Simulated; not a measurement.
Formation energy of ThTe in the CrB-type structure

Level of theory: DFT, PBEsol, scalar-relativistic, no spin polarisation; plane waves to 420 eV with PAW datasets, Γ-centred 8×8×6 mesh, 0.05 eV Gaussian smearing. The datasets are the program's generated set soft_2.

This is a trial structure; measured cells of the compound in the Crystallography Open Database are in space group Pm-3m.

It takes space group Cmcm (No. 63, orthorhombic). The conventional cell has a = 3.785 Å, b = 11.713 Å, c = 5.176 Å, α = 90.00°, β = 90.00°, γ = 90.00°. Th (site symmetry m2m) is surrounded by 7 Te at 3.17 to 3.28 Å. Te (site symmetry m2m) has 7 Th at 3.17 to 3.28 Å and 2 Te at 3.53 Å as nearest neighbours. (Shells end 15 % past the nearest neighbour.)

The elements were computed in their standard states with the same datasets, cutoff and functional (metals past bismuth relaxed, though not below 94.5 % of their measured volumes, the rest of the way estimated from pressure and bulk modulus). Absolute energies hang on the potentials; compare differences alone.

Energy of the relaxed cell (4 atoms, smearing extrapolated to zero): -39919.508 eV. Elements, in eV/atom: Th -13056.138, Te -6901.513.

Q: What is the formation energy?

A: [-39919.508 − (2 × -13056.138 + 2 × -6901.513)] / 4 = -1.05 eV/atom, or -101 kJ per mole of atoms.

The value is for 0 K, without zero-point energy. A negative value shows stability against the elements alone, not against other compounds or structures.

A formal count (Th⁴⁺, Te²⁻) leaves 2 electrons a formula unit beyond the anions' closed shells. They go into the bands above the anion p states, which fits the metal found.

No spin–orbit coupling, a notable omission for heavy elements.

Wall time of the runs with 4 atoms in the input, where recorded: PBEsol fixed-volume relaxation (4 runs), 19 to 22 s each; PBEsol single point, 23 s. They ran on 4 threads of Arm Neoverse V2. Launch command: `dft run input.yaml --threads 4 --pin off --max-ram 4096MiB --backend cpu --events-out ev --progress --plain --runs-dir out`. The times give a sense of scale, and aren't a controlled comparison. The hosts were shared, and the program was a development build.
